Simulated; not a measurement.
IrW (CsCl type), relaxed with PBEsol (plane waves, PAW): a = 3.1216 Å, b = 3.1216 Å, c = 3.1216 Å, α = 90.00°, β = 90.00°, γ = 90.00°.

- ΔH_f (eV/atom): 0.41
- B₀ by P(V) fit (GPa): 328

Q: The same phase is relaxed and computed with PBE in the same code. What are the cell and these values now?

A: a = b = c = 3.153 Å, α = β = γ = 90.00°.

* **ΔH_f (eV/atom)**: 0.39
* **B₀ by P(V) fit (GPa)**: 302

Typed or built starts, not in the databases checked: IrW, CsCl type. Unstable at this level: IrW, CsCl type with PBEsol. All cells were relaxed under the symmetry of their starts (and spin orders); stability against distortions was not tested throughout. Rows with no word on spin ran without spin polarisation. Scalar-relativistic: spin–orbit coupling is off unless named, which matters more the heavier the elements.

Potentials: the earlier of the program's two PAW sets. The files were generated under PBE; for other functionals the program regenerates the frozen cores, and for LDA and PBEsol the local potential too.

The program is a plane-wave DFT code.

Formation energies count from the lowest solids of the elements computed at the same level, not from gases.
